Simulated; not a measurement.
Question: Each is relaxed and computed with plane-wave PAW r²SCAN. Which alone has a direct gap?
(A) GeTe, R3m (Ge on 3a, Te on 3a)
(B) ZrSe2, CdI2 type
(C) ZnGeP2, chalcopyrite
(D) GeSe, Pnma (Ge on 4c, Se on 4c)

Answer: D, GeSe, Pnma (Ge on 4c, Se on 4c). GeSe: gap 1.12 eV (direct); ZrSe2: gap 0.76 eV (indirect); ZnGeP2: gap 1.43 eV (indirect); GeTe: gap 0.59 eV (indirect). Weakly bound layers, chains or molecules computed without a dispersion correction, so cells and soft constants are ill determined: GeSe, Pnma (Ge on 4c, Se on 4c); ZrSe2, CdI2 type; GeTe, R3m (Ge on 3a, Te on 3a). All cells were relaxed under the symmetry of their starts (and spin orders); stability against distortions was not tested throughout. Rows with no word on spin ran without spin polarisation. Spin–orbit coupling is left out wherever it is not named.

Potentials: the earlier of the program's two PAW sets.
